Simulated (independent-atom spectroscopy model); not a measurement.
Simulated ion backscattering from a thin film (Rutherford cross sections with L'Ecuyer screening, mean atomic weights, no energy loss or resonances); ideal resolution, and atoms about as light as the ion give no peak. Conditions: 1.5 MeV ⁴He ions, scattering angle 170°.

Q: Every element of the compound shows at least one peak. Which elements are present, and in what ratio?

| energy (keV) | relative intensity |
| --- | --- |
| 849 | 72.9 |
| 1052 | 56.0 |
| 1144 | 100.0 |

In this model the signal per atom, relative to the largest, is 0.243 for the peak at 849, 0.560 for the peak at 1052, 1.00 for the peak at 1144.

A: ScSi₃Ni. Assignments: 849 Si, 1052 Sc, 1144 Ni. Intensity over signal per atom gives Si 72.9/0.243 ≈ 300, Sc 56.0/0.560 ≈ 100, Ni 100.0/1.00 ≈ 100, in the ratio 3 : 1 : 1.
